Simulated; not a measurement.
**Data sheet: SiO$_{2}$ (DFT)**

SiO2:
```xyz
12
Lattice="2.4657 -4.4107 0.0000 2.4657 4.4107 0.0000 0.0000 0.0000 8.2051" Properties=species:S:1:pos:R:3 pbc="T T T"
Si     2.9148     1.4454     0.5156
Si     2.0166    -1.4454     4.6182
Si     2.9148    -1.4454     7.6895
Si     2.0166     1.4454     3.5870
O      1.6756     1.9256     7.8050
O      3.2557    -1.9256     3.7024
O      1.6756    -1.9256     0.4002
O      3.2557     1.9256     4.5027
O      2.4657    -1.3605     6.1538
O      2.4657     1.3605     2.0513
O      1.5211     0.0000     4.1026
O      3.4102     0.0000     0.0000
```

Space group C222_1 (No. 20); conventional cell a = 4.931 Å, b = 8.821 Å, c = 8.205 Å, α = 90.00°, β = 90.00°, γ = 90.00°.

Method: plane-wave PAW r²SCAN. The cell and atoms are relaxed at this level. Other levels are named where they apply.

**Cell and energy**

```json
{
 "volume_per_atom": "14.87 Å³",
 "density": "2.24 g/cm³",
 "Formation energy from the elements (no fitted shifts)": "-288 kJ/mol-atom"
}
```

**Electronic structure**

```json
{
  "band_gap": "6.33 eV (smallest direct gap 6.33 eV)",
  "valence_band_maximum": "at Y (k = 0.500, 0.500, 0.000 in fractions of the reciprocal vectors)",
  "conduction_band_minimum": "at Γ",
  "electron_effective_mass": "0.55 mₑ (isotropic)",
  "HSE06 gap on the r²SCAN cell": "7.49 eV"
}
```

**Mechanics**

```json
{
  "Bulk modulus (Birch–Murnaghan fit)": "18.9 GPa",
  "Pressure derivative B′": "5.3"
}
```

**Charges**

```json
{
 "bader_charges": "Si +3.37, O -1.69 to -1.68 e"
}
```

The first step of the workflow began from a Materials Project structure, measured or hypothetical; the Crystallography Open Database files this formula in space group No. 20, but the cells were not matched. It is not the phase usual at ambient conditions (space group No. 92, 152, 154). The cell was relaxed with r²SCAN under the symmetry of its start; its stability against distortions is not shown here. The references are the lowest solids computed at this level, not always the standard phases (solids in place of the gases).

Potentials: the later of the program's two PAW sets.
